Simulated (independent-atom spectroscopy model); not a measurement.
Calculated for a thin film: kinematic factor at the mean atomic weight, Rutherford cross section in the laboratory frame with L'Ecuyer screening, area = atoms × cross section. Energy loss, isotope splitting and nuclear resonances are left out, resolution is ideal, and atoms about as light as the ion give no peak. Conditions: 1 MeV ⁴He ions, scattering angle 165°.

**Question.** Every element of the compound shows at least one peak. Which elements are present, and in what ratio?

```
energy (keV)  relative intensity
         366                 2.8
         780                20.5
         832               100.0
```

In this model the signal per atom, relative to the largest, is 0.0419 for the peak at 366, 0.614 for the peak at 780, 1.00 for the peak at 832.

**Answer.** Rb₃CuO₂. Assignments: 366 O, 780 Cu, 832 Rb. Intensity over signal per atom gives O 2.8/0.0419 ≈ 67, Cu 20.5/0.614 ≈ 33, Rb 100.0/1.00 ≈ 100, in the ratio 2 : 1 : 3.
